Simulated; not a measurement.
Hf (bcc (W type)), relaxed with PBEsol (plane waves, PAW): a = 3.4906 Å, b = 3.4906 Å, c = 3.4906 Å, α = 90.00°, β = 90.00°, γ = 90.00°.

```
Quantity              Value
--------------------  -----
B₀ by P(V) fit (GPa)    107
```

Task: The same phase is relaxed and computed with LDA in the same code. What are the cell and these values now?

Result: a = 3.441 Å, b = 3.441 Å, c = 3.441 Å, α = 90.00°, β = 90.00°, γ = 90.00°.

- B₀ by P(V) fit (GPa): 112

Not the usual ambient phase: Hf, bcc (W type). Unstable at this level: Hf, bcc (W type) with PBEsol; Hf, bcc (W type) with LDA. All cells were relaxed under the symmetry of their starts (and spin orders); stability against distortions was not tested throughout. Named crystals with no word on spin ran without spin polarisation. Spin–orbit coupling is left out wherever it is not named.

Potentials: the earlier of the program's two PAW sets. The files were generated under PBE; for other functionals the program regenerates the frozen cores, and for LDA and PBEsol the local potential too.

The program is a plane-wave DFT code.
